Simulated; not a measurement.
**Two states of Gd₃Sn₇**

```
CELL_PARAMETERS angstrom
4.55776 0.00000 0.00000
2.27888 -12.99737 0.00000
0.00000 0.00000 -4.64610
ATOMIC_POSITIONS crystal
Gd 0.00000 0.00000 0.00000
Gd 0.18330 0.63340 0.00000
Gd 0.81670 0.36660 0.00000
Sn 0.50000 0.00000 0.50000
Sn 0.40470 0.19060 0.00000
Sn 0.59530 0.80940 0.00000
Sn 0.09690 0.80620 0.50000
Sn 0.90310 0.19380 0.50000
Sn 0.28690 0.42620 0.50000
Sn 0.71310 0.57380 0.50000
```

The numbers come from plane-wave PAW DFT: PBE, 420 eV, 4×4×4 Γ-centred k points, methfessel-paxton occupations (width 0.0123 eV). Nothing was relaxed.

State A: Gd1 up, Gd2 down, Gd3 up (collinear spin). State B: Gd1 down, Gd2 up, Gd3 up (collinear spin).

Compare the two self-consistent states.

State B is lower by 1.9 meV an atom at zero smearing. So small a gap isn't resolved on this mesh where a state is a metal.

```json
{"state": "A", "free energy (meV/atom)": "1.9", "largest moment in a small sphere (μB)": "7.00", "net moment (μB/cell)": "6.82", "gap on mesh (eV)": "metal", "pressure (GPa)": "-1.3", "largest force (eV/Å)": "0.35"}
{"state": "B", "free energy (meV/atom)": "0.0", "largest moment in a small sphere (μB)": "7.00", "net moment (μB/cell)": "7.27", "gap on mesh (eV)": "metal", "pressure (GPa)": "-1.4", "largest force (eV/Å)": "0.37"}
```

Origin: a known structure type with other elements, at an estimated volume, so it need not be a known compound. Caveats: the k mesh is coarse if the cell is a metal; f shells without a U or exact exchange are poorly placed.

Of two timed runs behind this (inputs of 10 atoms), the shorter took 2.6 min of wall time and the longer 4 min, on 2 threads (processor not recorded). The program was a development build.
